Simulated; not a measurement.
**Property card for La$_{2}$WN$_{4}$**

La2WN4:
Space group I4/mmm (No. 139); a = b = 3.9960 Å, c = 12.7512 Å, α = β = γ = 90.00°

| atom | site | symmetry | x | y | z |
|---|---|---|---|---|---|
| La | 4e | 4mm | 0.0000 | 0.0000 | 0.3548 |
| W | 2a | 4/mmm | 0.0000 | 0.0000 | 0.0000 |
| N | 4e | 4mm | 0.0000 | 0.0000 | 0.1630 |
| N | 4c | mmm. | 0.0000 | 0.5000 | 0.0000 |
(The calculation used a cell of 7 atoms; values per cell refer to that cell.)

Space group I4/mmm (No. 139); conventional cell a = b = 3.9960 Å, c = 12.7512 Å, α = β = γ = 90.00°.

Method: plane-wave PAW PBE. Geometry: relaxed at this level of theory. Other levels are named where they apply.

Cell and energy:

- Volume per atom = 14.54 Å³
- Density = 8.44 g/cm³
- Formation energy from the elements (no fitted shifts) = -1.10 eV/atom

Electronic structure:

- Electronic character: metallic (no gap)
- Density of states at the Fermi level: 0.15 states/eV per atom (mean over ±0.08 eV)

Magnetism:

Magnetic order: non-magnetic (starting moments vanished)

Mechanics:

Bulk modulus (Birch–Murnaghan fit): 190 GPa
Pressure derivative B′: 4.5

The start of the workflow was typed in or built on a structure type; neither database checked (COD, Materials Project) lists it. Its standing as an ambient phase is unchecked. Symmetry was held in the PBE relaxation; its stability against distortions is not shown here. The workflow began spin-polarised and lost its moments. The cell computed holds one magnetic atom, so no antiferromagnetic order was within reach. The references are the lowest solids computed at this level, not always the standard phases (solids in place of the gases). Spin–orbit coupling is left out wherever it is not named.

Potentials: the later of the program's two PAW sets.
